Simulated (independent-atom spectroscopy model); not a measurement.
## Simulated characterisation of ZrV₂

Density 6.231 g/cm³ (from a cell in the Crystallography Open Database); formula mass 193 g/mol; mass fractions Zr 47.2 %, V 52.8 %.

**Photoelectron survey.** Peak areas are calculated for a homogeneous solid (computed cross sections, dipole angular factors, TPP-2M paths, tabulated binding energies of the elements, no chemical shifts). The TPP-2M gap parameter is set to 0, which shortens the paths if the solid is an insulator. At this photon energy non-dipole terms are ignored and TPP-2M is extrapolated. Listed are full shells bound by more than 14 eV, with kinetic energy above 150 eV and area above 1 % of the strongest (a doublet is listed only if both partners pass the cuts on binding and kinetic energy, and then whole if its stronger partner passes 1 %); Auger lines and the 2s levels of N, O and F are left out, and shallow levels are bands in real solids.

Conditions: photon energy 2984.3 eV, 54.7° between source and analyser.

```
binding energy (eV)  assignment  relative intensity
               27.1    Zr 4p3/2                 4.6
               28.5    Zr 4p1/2                 2.5
               37.2        V 3p                 8.7
               50.6       Zr 4s                 3.2
               66.3        V 3s                 7.9
              178.8    Zr 3d5/2                12.5
              181.1    Zr 3d3/2                 8.7
              329.8    Zr 3p3/2                31.9
              343.5    Zr 3p1/2                16.9
              430.3       Zr 3s                17.3
              512.1     V 2p3/2                43.2
              519.8     V 2p1/2                22.5
              626.7        V 2s                47.5
             2223.0    Zr 2p3/2               100.0
             2307.0    Zr 2p1/2                48.9
             2532.0       Zr 2s                23.2
```

**X-ray optical constants.** Computed refractive index n = 1 − δ + iβ (Henke tables, independent atoms, no near-edge structure). The attenuation length counts photoabsorption alone, and no critical angle is given where β exceeds 0.3 δ.

```csv
hν (eV),δ,β,attenuation length (μm),critical angle (°)
91.84,4.914e-02,1.521e-02,0.0706,–
183.3,1.139e-02,4.392e-03,0.123,–
215,7.622e-03,4.988e-03,0.0920,–
310,4.857e-03,3.433e-03,0.0927,–
392.4,3.502e-03,2.257e-03,0.111,–
444,2.777e-03,1.718e-03,0.129,–
2984.3,1.224e-04,2.180e-05,1.52,0.897
9251.7,1.349e-05,8.213e-07,13.0,0.298
13800,6.020e-06,1.809e-07,39.5,0.199
22162.9,2.345e-06,9.228e-08,48.2,0.124
```

The total electron density is 1.67 per Å³.

**Electron-excited X-ray lines.** Line intensities are computed for a thin foil, without absorption or detector efficiency. Only a fixed set of main lines is modelled (Kα, Kβ; from Sc Lℓ, Lη, Lα, Lβ1-4,6,15, Lγ1-3; from Gd Mα and Mβ, which are rough), and Siegbahn partners within 80 eV are merged at their weighted mean. Lines under 0.5 % are left out.

Conditions: 200 keV beam, spectrum up to 20 keV.

Peaks as energy (keV) (assignment, relative intensity): 0.446 (V Lℓ, 9.4), 0.454 (V Lη, 3.1), 0.511 (V Lα1,2, 37.6), 0.518 (V Lβ1, 13.1), 0.590 (V Lβ3,4, 3.3), 1.792 (Zr Lℓ, 2.0), 1.876 (Zr Lη, 0.69), 2.042 (Zr Lα1,2, 50.9), 2.124 (Zr Lβ1, 21.0), 2.196 (Zr Lβ3,4, 3.3), 2.219 (Zr Lβ2,15, 0.62), 4.950 (V Kα1,2, 100.0), 5.427 (V Kβ1,3, 13.2), 15.691 (Zr Kα2, 9.0), 15.775 (Zr Kα1, 17.2), 17.662 (Zr Kβ1,3, 4.3), 17.969 (Zr Kβ2, 0.61).

**Photon attenuation.** Computed as the mass-weighted sum of elemental attenuation coefficients from the Elam tables.

```csv
hν (keV),μ/ρ (cm²/g),half-value layer (mm),photo (%),coherent (%),incoherent (%)
1.91,1087,0.00102,99.6,0.4,0.0
8.048,178.1,0.00624,98.9,1.1,0.0
16,27.29,0.0408,96.4,3.2,0.4
17.48,21.34,0.0521,95.8,3.7,0.5
122.1,0.3938,2.82,61.0,8.8,30.2
150,0.2678,4.15,48.6,8.9,42.6
216,0.1598,6.96,27.6,7.5,64.9
300,0.1168,9.53,14.6,5.5,79.9
356,0.1030,10.8,10.3,4.4,85.3
661.7,0.07192,15.5,3.0,1.9,95.1
```
